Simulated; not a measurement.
PbS:
```
PbS
1.0
    4.21456     0.00000     0.00000
    0.00000     5.98577     0.00000
    0.00000     0.00000     4.21456
Pb S
2 2
Cartesian
  2.10728   2.99288   1.05335
  0.00000   0.00000   3.16121
  0.00000   2.99288   3.16133
  2.10728   0.00000   1.05324
```

Relaxed with HSE06.

### Question
Give the Bader charges and basin volumes of the independent atoms, HSE06 in a plane-wave PAW code.

### Answer


```json
[
 {"atom": "Pb1", "Bader charge (e)": "+1.09", "Bader volume (Å³)": "24.5"},
 {"atom": "S3", "Bader charge (e)": "-1.09", "Bader volume (Å³)": "28.7"}
]
```

Space group I4/mmm (nearly rock salt). The cell lies within 0.08 Å of space group Fm-3m (rock salt), so the lower symmetry may be a remainder of the relaxation. The cell was relaxed with HSE06 under the symmetry of its start. Spin–orbit coupling is left out wherever it is not named.

Potentials: the later of the program's two PAW sets.
